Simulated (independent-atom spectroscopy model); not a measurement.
**Li₂H₂Pd: calculated X-ray and electron spectroscopy data**

Density 4.185 g/cm³ (from a DFT-relaxed cell); formula mass 122 g/mol; mass fractions Li 11.3 %, H 1.7 %, Pd 87.0 %.

**Electron mean free paths.** Computed with TPP-2M (inelastic) and free-atom Dirac partial waves (elastic, transport); the effective attenuation length for overlayers is L = λ(1 − 0.738 ω) with albedo ω = λ/(λ + λ_tr). The TPP-2M gap parameter is set to 0, which shortens the paths if the solid is an insulator. Both formulas are extrapolated above 2 keV.

TPP-2M valence count per formula unit: 14; free-electron plasmon energy 19.9 eV.

| energy (eV) | inelastic λ (nm) | elastic (nm) | transport (nm) | albedo | attenuation length (nm) |
| --- | --- | --- | --- | --- | --- |
| 100 | 0.511 | 0.374 | 1.26 | 0.288 | 0.402 |
| 200 | 0.695 | 0.651 | 2.21 | 0.239 | 0.573 |
| 364 | 1.00 | 0.985 | 3.34 | 0.231 | 0.833 |
| 500 | 1.25 | 1.21 | 4.32 | 0.224 | 1.04 |
| 1000 | 2.08 | 1.83 | 8.99 | 0.188 | 1.79 |
| 1990 | 3.57 | 2.71 | 21.3 | 0.144 | 3.19 |
| 2000 | 3.59 | 2.72 | 21.4 | 0.143 | 3.21 |
| 8000 | 11.3 | 6.38 | 158 | 0.067 | 10.7 |

**Photoelectron survey.** Simulated survey. Each area is atoms × Dirac-Hartree-Slater cross section × dipole angular factor (unpolarised light) × TPP-2M mean free path, with flat transmission and tabulated elemental binding energies, so there are no chemical shifts. The TPP-2M gap parameter is set to 0, which shortens the paths if the solid is an insulator. Listed are full shells bound by more than 14 eV, with kinetic energy above 150 eV and area above 1 % of the strongest (a doublet is listed only if both partners pass the cuts on binding and kinetic energy, and then whole if its stronger partner passes 1 %); Auger lines and the 2s levels of N, O and F are left out, and shallow levels are bands in real solids.

Conditions: photon energy 1486.7 eV, 54.7° between source and analyser.

```csv
binding energy (eV),assignment,relative intensity
50.9,Pd 4p3/2,15.7
54.7,Li 1s,1.4
55.7,Pd 4p1/2,8.1
87.1,Pd 4s,7.4
335.2,Pd 3d5/2,100.0
340.5,Pd 3d3/2,68.8
532.3,Pd 3p3/2,71.7
559.9,Pd 3p1/2,35.1
671.6,Pd 3s,23.9
```

**Core-loss edges.** Calculated core-loss signals from Born partial cross sections, each subshell integrated from its own tabulated edge; fine structure, white lines and giant resonances are missing. Listed are K, p, d and f edges from 35 to 3200 eV; where a pair is split by more than 0.35 of the window only the lower edge is given, and overlap of windows is ignored.

Conditions: 100 keV beam, collection semi-angle 20 mrad, window 50 eV.

```tsv
edge (eV)	assignment	relative intensity	cross section (b)
51	Pd N2,3	59.4	102000
55	Li K	100.0	85700
335	Pd M4,5	3.0	5160
532	Pd M3	0.57	972
```

**X-ray fluorescence.** Simulated primary fluorescence of a thick homogeneous sample (Sherman equation, xraylib cascade cross sections); no secondary enhancement or detector response. Only a fixed set of main lines is modelled (Kα, Kβ; from Sc Lℓ, Lη, Lα, Lβ1-4,6,15, Lγ1-3; from Gd Mα and Mβ, which are rough), and Siegbahn partners within 80 eV are merged at their weighted mean. Lines under 1 keV or 0.3 % are left out.

Conditions: 30 keV photons, incidence 90°, take-off 30° from the surface.

| energy (keV) | assignment | relative intensity | depth (μm) |
| --- | --- | --- | --- |
| 2.838 | Pd Lα1,2 | 0.43 | 2.4 |
| 21.020 | Pd Kα2 | 52.4 | 43 |
| 21.177 | Pd Kα1 | 100.0 | 43 |
| 23.809 | Pd Kβ1,3 | 30.8 | 49 |
| 24.299 | Pd Kβ2 | 5.3 | 50 |

The depth is the 1/e sampling depth of each line in this geometry.
